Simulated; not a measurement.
**A decomposition energy, worked out: VSn**

The calculation used an electronic-structure code, DFT PBE, scalar-relativistic, plane waves, PAW. Settings: cutoff 420 eV, Γ-centred meshes spaced at most about 0.3 Å⁻¹, and about 0.25 Å⁻¹ or finer for metals (2π included), Gaussian smearing. Cells run with spin keep no moment; the others have no spin polarisation.

Energies over the elements count from the elements' standard structures at the same level, with no fitted energy shifts. The references include grey tin.

All energies are static (0 K, no zero-point motion).

A trial structure of VSn (reached from: NaTl type (Fd-3m); relaxed: space group Fd-3m (No. 227), a = 6.655 Å) has a formation energy of 0.542 eV/atom. At its composition the lowest mixture among the elements and 2 reference phases computed alike (others may be missing) consists of these:

```
       phase             source  ΔE_f (eV/atom)
V3Sn (Pm-3n)  Materials Project          -0.063
 VSn2 (Fddd)                COD          -0.048
```

Question: Write the balanced decomposition and find its energy per atom, per formula unit and per mole of formula units.

Answer: Balancing V and Sn gives 5 VSn → V3Sn + 2 VSn2. The left side holds 10 atoms, and the products take 4/10 (V3Sn) and 6/10 (VSn2) of them. The mixture therefore lies at 4/10 × (-0.063) + 6/10 × (-0.048) = -0.054 eV/atom. The reaction energy is -0.054 − (0.542) = -0.596 eV/atom. Times 2 atoms that is -1.192 eV per VSn, and times 96.485 it is -115 kJ per mole of VSn. Decomposition is downhill, so the trial structure is unstable against this mixture.
